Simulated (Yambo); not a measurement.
Yambo run on AlPO4 (space group C222_1, No. 20). The wavefunctions are norm-conserving LDA (Quantum ESPRESSO, 84 Ry, without SOC) ones on a 2×2×2 mesh (32 occupied bands); a = b = 4.9970 Å, c = 6.9466 Å, α = β = 90.00°, γ = 90.20°.

Yambo input:

```
rim_cut
HF_and_locXC
RandQpts= 1000000
RandGvec= 1 Ry
EXXRLvcs= 84 Ry
VXCRLvcs= 336 Ry
% QPkrange
 1 | 1 | 32 | 33 |
 2 | 2 | 32 | 33 |
 3 | 3 | 32 | 33 |
 4 | 4 | 32 | 33 |
 5 | 5 | 32 | 33 |
 6 | 6 | 32 | 33 |
%
```

k points by index: 1 = Γ, 2 = (0, 0, -0.5), 3 = (0, -0.5, 0), 4 = (0, -0.5, -0.5), 5 = (-0.5, -0.5, 0), 6 = (-0.5, -0.5, -0.5).

The o-*.hf file then holds:

```
#    K-point    Band    Eo [eV]    Ehf [eV]    Vxc [eV]    Vnlxc [eV]
#
    1    32    0.000000    -5.904084    -19.81935    -25.72343
    1    33    5.523214    10.06115    -10.09082    -5.552881
    2    32    -0.318756    -6.293306    -19.43195    -25.40650
    2    33    6.723172    11.40651    -10.88501    -6.201666
    3    32    -0.398363    -6.377836    -19.37415    -25.35363
    3    33    7.424267    12.29617    -10.59589    -5.723982
    4    32    -0.162356    -6.107507    -19.73819    -25.68334
    4    33    7.838671    13.14430    -11.58606    -6.280431
    5    32    -0.398899    -6.347538    -19.39462    -25.34326
    5    33    8.109675    12.97511    -10.12527    -5.259833
    6    32    -0.394414    -6.349850    -19.43590    -25.39134
    6    33    8.605034    13.54637    -10.35880    -5.417467
```
Exchange alone, without screening.

Geometry of the Materials Project entry, not relaxed at this level.
